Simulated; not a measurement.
BeS:
```cif
data_BeS
_chemical_formula_sum 'Be1 S1'
_space_group_name_H-M_alt 'P 1'
_space_group_IT_number 1
_cell_length_a 3.39136
_cell_length_b 3.39136
_cell_length_c 3.39136
_cell_angle_alpha 60.000
_cell_angle_beta 60.000
_cell_angle_gamma 60.000
loop_
_space_group_symop_operation_xyz
  'x, y, z'
loop_
_atom_site_label
_atom_site_type_symbol
_atom_site_fract_x
_atom_site_fract_y
_atom_site_fract_z
_atom_site_occupancy
Be1 Be 0.00000 0.00000 0.00000 1
S1 S 0.25000 0.25000 0.25000 1
```

Relaxed with LDA.

Decompose the optical modes at the zone centre into irreducible representations, and say which are infrared and Raman allowed.

Point group -43m: Γ_opt = T2. Infrared: T2. Raman: T2.

Assign frequencies (DFPT, the unnamed program at the LDA level (PAW); without the LO–TO term).

T2 593 cm⁻¹.

Space group F-43m (zinc blende). Symmetry was held in the LDA relaxation.

Potentials: the earlier of the program's two PAW sets. The files were generated under PBE; for other functionals the program regenerates the frozen cores, and for LDA and PBEsol the local potential too.
